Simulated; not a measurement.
## PdAl3 and the effect of the functional

```cif
data_structure
_symmetry_space_group_name_H-M 'Pm-3m'
_symmetry_Int_Tables_number 221
_cell_length_a 3.9469
_cell_length_b 3.9469
_cell_length_c 3.9469
_cell_angle_alpha 90.000
_cell_angle_beta 90.000
_cell_angle_gamma 90.000
_cell_volume 61.49
loop_
_atom_site_label
_atom_site_type_symbol
_atom_site_symmetry_multiplicity
_atom_site_Wyckoff_symbol
_atom_site_fract_x
_atom_site_fract_y
_atom_site_fract_z
_atom_site_occupancy
Pd1 Pd 1 a 0.00000 0.00000 0.00000 1
Al1 Al 3 c 0.50000 0.50000 0.00000 1
```

The cell comes from a database or a generator and needn't be the stable form of this composition.

Kept alike: task equation of state; k mesh 7 × 7 × 7; occupations fermi-dirac, width 0.05 eV; no spin polarisation. Program: an electronic-structure code, built-in PAW. Cutoffs run from 420 to 500 eV. The mesh is that of the run's cell of 4 atoms. No spin-orbit coupling.

| functional | volume (Å³/atom) | bulk modulus (GPa) |
| --- | --- | --- |
| LDA | 14.724 | 124.1 |
| PBE | 15.563 | 107.8 |
| r2SCAN | 15.134 | 122.0 |

For a metal such a mesh leaves the last digits unconverged. Volume and modulus come from cells scaled at fixed shape and fractions. All rows use potentials made for PBE.

Problem. What does the functional change here?

Solution. The volume runs from 14.724 (LDA) to 15.563 Å³/atom (PBE). From PBE: LDA -0.839; r2SCAN -0.429. The bulk modulus runs from 107.8 (PBE) to 124.1 GPa (LDA). From PBE: LDA +16.3; r2SCAN +14.2.

Wall times with 4 atoms in the input: PBE equation of state, 7.1 s; LDA equation of state, 7.6 s; r2SCAN equation of state, 19 s. They ran on 2 threads of Arm Neoverse V1. This isn't a like-for-like benchmark. The hosts were shared, so the times are rough. The program was a development build.
